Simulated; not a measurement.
Is this CoW stable against decomposition?

Theory: DFT PBE, scalar-relativistic, plane waves, PAW. Settings: cutoff 420 eV, Γ-centred meshes spaced at most about 0.3 Å⁻¹, and about 0.25 Å⁻¹ or finer for metals (2π included), Gaussian smearing. Spin is collinear in cells that carry moments; the others ran without spin or lost their moments.

The zero of energy is the elements' standard structures at the same level; no fitted shifts are applied.

Temperature and zero-point effects are left out. Spin–orbit coupling, which can matter for W, is left out. A magnetic state wasn't ruled out in cells without spin, among them CoW P-6m2. Another magnetic order may lie lower.

The competitors are the elements and 3 reference phases of this chemical system (from databases or known types: Co3W, CoW, CoW3), relaxed at the same level; some compounds that the Crystallography Open Database lists (Co7W6) aren't among them, so the margin is a lower bound.

The candidate was reached from: tungsten carbide type (P-6m2).

```cif
data_structure
_symmetry_space_group_name_H-M 'P 1'
_symmetry_Int_Tables_number 1
_cell_length_a 2.7206
_cell_length_b 2.7206
_cell_length_c 4.2087
_cell_angle_alpha 90.000
_cell_angle_beta 90.000
_cell_angle_gamma 120.000
_cell_volume 26.98
loop_
_atom_site_label
_atom_site_type_symbol
_atom_site_fract_x
_atom_site_fract_y
_atom_site_fract_z
_atom_site_occupancy
Co1 Co 0.66667 0.33333 0.00000 1
W1 W 0.33333 0.66667 0.50000 1
```

Question: Into what would it decompose?

Answer: Its formation energy is 0.235 eV/atom. The lowest competing mixture at this composition is this:

```
phase         space group   source  share of atoms  ΔE_f (eV/atom)
    W                   -  element          0.3333           0.000
 Co3W  P6_3/mmc (No. 194)      COD          0.6667          -0.090
```

The mixture lies at -0.060 eV/atom, and the candidate lies at least 0.29 eV/atom above it (0.30 eV/atom from unrounded values). The candidate matches no cell in the subsets of the Crystallography Open Database and the Materials Project at hand. A phase this far over the hull is unlikely to be made.
